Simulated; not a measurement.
ZrO$_{2}$ (rutile, P4_2/mnm) under volume change, plane-wave PAW PBEsol, shape and atoms relaxed at each volume.

```json
[
 {"V (Å³/atom)": "11.566", "E − E(relaxed) (meV/atom)": "78.4", "P (GPa)": "23.86", "gap on the k-mesh (eV)": "3.88"},
 {"V (Å³/atom)": "11.947", "E − E(relaxed) (meV/atom)": "32.9", "P (GPa)": "14.61", "gap on the k-mesh (eV)": "3.78"},
 {"V (Å³/atom)": "12.329", "E − E(relaxed) (meV/atom)": "7.8", "P (GPa)": "6.71", "gap on the k-mesh (eV)": "3.69"},
 {"V (Å³/atom)": "12.710", "E − E(relaxed) (meV/atom)": "0.0", "P (GPa)": "0.00", "gap on the k-mesh (eV)": "3.60"},
 {"V (Å³/atom)": "13.091", "E − E(relaxed) (meV/atom)": "6.9", "P (GPa)": "-5.69", "gap on the k-mesh (eV)": "3.53"},
 {"V (Å³/atom)": "13.473", "E − E(relaxed) (meV/atom)": "26.3", "P (GPa)": "-10.43", "gap on the k-mesh (eV)": "3.46"},
 {"V (Å³/atom)": "13.854", "E − E(relaxed) (meV/atom)": "55.9", "P (GPa)": "-14.35", "gap on the k-mesh (eV)": "3.39"}
]
```

Task: What does a third-order Birch–Murnaghan fit give for V₀, B₀ and B′?

Result: V₀ = 12.71 Å³/atom, B₀ = 204 GPa, B′ = 4.6.

Task: How does the gap respond to pressure near equilibrium?

Result: dE_g/d ln V ≈ -2.7 eV, so dE_g/dP = −(dE_g/d ln V)/B₀ ≈ 13 meV/GPa (for the gap sampled on this mesh).

The first step of the workflow began from a Materials Project structure, measured or hypothetical; the Crystallography Open Database copy checked does not list it. It is not the phase usual at ambient conditions (space group No. 14). The cell was relaxed with PBEsol under the symmetry of its start; its stability against distortions is not shown here. The run is not spin-polarised. Spin–orbit coupling is left out wherever it is not named.

Potentials: the later of the program's two PAW sets.
